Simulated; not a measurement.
Consider the following.

RbHoS2:
```
CELL_PARAMETERS angstrom
      2.00683     1.15865     7.53164
     -2.00683     1.15865     7.53164
      0.00000    -2.31729     7.53164
ATOMIC_POSITIONS crystal
  Ho 0.50000 0.50000 0.50000
  S  0.23059 0.23059 0.23059
  S  0.76941 0.76941 0.76941
  Rb 0.00000 0.00000 0.00000
```
Starting moments (μB, in the order of the atoms Ho S S Rb): 3.8 0.1 0.1 0.0.

This is the PBEsol-relaxed structure. Cartesian axes are those of the cell as given.

Problem. All from plane-wave PAW PBEsol, unless another level is named. Two valence bands are degenerate at the edge (Γ). Estimate the hole effective mass of the one that is heavier along x.

Solution. 0.82 along x, 2.4 along z (mₑ).

Problem. Predict the band gap.

Solution. 0.55 eV (indirect).

Problem. Give the weight of the conduction-edge state by species (Voronoi cells).

Solution. Ho 99 %.

Space group R-3m. The workflow started from an entry of the Crystallography Open Database (COD, 293 K). Its standing as an ambient phase is unchecked. The cell was relaxed with PBEsol under the symmetry of its start; its stability against distortions is not shown here. The final state is ferromagnetic, the only order run, not a proven ground state. The cell computed holds one magnetic atom, so no antiferromagnetic order was within reach. The 4f shell is in the valence, and the state reached may lie above the lowest one. No Hubbard U is applied. Spin–orbit coupling is left out wherever it is not named.

Potentials: the later of the program's two PAW sets.
